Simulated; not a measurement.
Task: Write an input for a single-point calculation of AcClO with PBEsol (scalar-relativistic), a cutoff of 600 eV (density cutoff 5 times that), a Γ-centred 4×4×4 mesh and Gaussian smearing of 0.05 eV, without spin polarisation. Forces, stress and eigenvalues are wanted. The structure:
```
CELL_PARAMETERS angstrom
4.3033558282 0.0000000000 0.0000000000
0.0000000000 4.3033558282 0.0000000000
0.0000000000 0.0000000000 7.5868896183
ATOMIC_POSITIONS crystal
Ac 0.5000000000 0.0000000000 0.2058000000
Ac 0.0000000000 0.5000000000 0.7942000000
O 0.0000000000 0.0000000000 0.0000000000
O 0.5000000000 0.5000000000 0.0000000000
Cl 0.5000000000 0.0000000000 0.6497000000
Cl 0.0000000000 0.5000000000 0.3503000000
```

Result: 
```yaml
crystal:
  lattice:
    - [4.3033558282, 0.0, 0.0]
    - [0.0, 4.3033558282, 0.0]
    - [0.0, 0.0, 7.5868896183]
  atoms:
    - { symbol: Ac, position: [0.5, 0.0, 0.2058] }
    - { symbol: Ac, position: [0.0, 0.5, 0.7942] }
    - { symbol: O, position: [0.0, 0.0, 0.0] }
    - { symbol: O, position: [0.5, 0.5, 0.0] }
    - { symbol: Cl, position: [0.5, 0.0, 0.6497] }
    - { symbol: Cl, position: [0.0, 0.5, 0.3503] }
basis:
  ecutwfc: 600
  ecutrho_ratio: 5
kpoints:
  mp_grid: { grid: [4, 4, 4] }
hamiltonian:
  xc: pbesol
scf:
  occupations: { method: gaussian, width: 0.05 }
output:
  forces: true
  stress: true
  eigenvalues: true
```

Launched as:
```sh
dft run input.yaml --threads 4 --pin off --max-ram 8192MiB --backend cpu --events-out ev --progress --plain --runs-dir out
```

Run as written, it has 68 valence electrons, 4735 plane waves at Γ, 16 symmetry operations and 18 irreducible k-points; it took 9 SCF iterations in all. It ran for 5 s on 4 threads of Arm Neoverse V1, on a shared host, peak memory 0.84 GiB.

The compound is reported in the structure type of the start.
